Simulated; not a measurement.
Mg3Sb2 (La2O3 or Ni2Al3 type, P-3m1) at seven volumes, DFT-PBEsol with PAW potentials, shape and atoms relaxed at each. One row is withheld.

```json
[
 {"V (Å³/atom)": "23.435", "P (GPa)": "5.19"},
 {"V (Å³/atom)": "24.208", "P (GPa)": "3.18"},
 {"V (Å³/atom)": "24.980", "P (GPa)": "?"},
 {"V (Å³/atom)": "25.753", "P (GPa)": "0.00"},
 {"V (Å³/atom)": "26.526", "P (GPa)": "-1.25"},
 {"V (Å³/atom)": "27.298", "P (GPa)": "-2.32"},
 {"V (Å³/atom)": "28.071", "P (GPa)": "-3.23"}
]
```

Problem. Fit the shown pressures and predict the withheld one.

Solution. P = (3/2)B₀(x^(7/2) − x^(5/2))[1 + (3/4)(B′ − 4)(x − 1)] with x = (V₀/V)^(2/3). Least squares on the six rows gives V₀ = 25.753 Å³/atom, B₀ = 45.0 GPa, B′ = 4.25. At V = 24.980, x = 1.0205 and P = 1.46 GPa. The run itself gave 1.47 GPa.

The PBEsol relaxation kept the symmetry of its start. Scalar-relativistic: spin–orbit coupling is off unless named, which matters more the heavier the elements.

Potentials: the later of the program's two PAW sets.
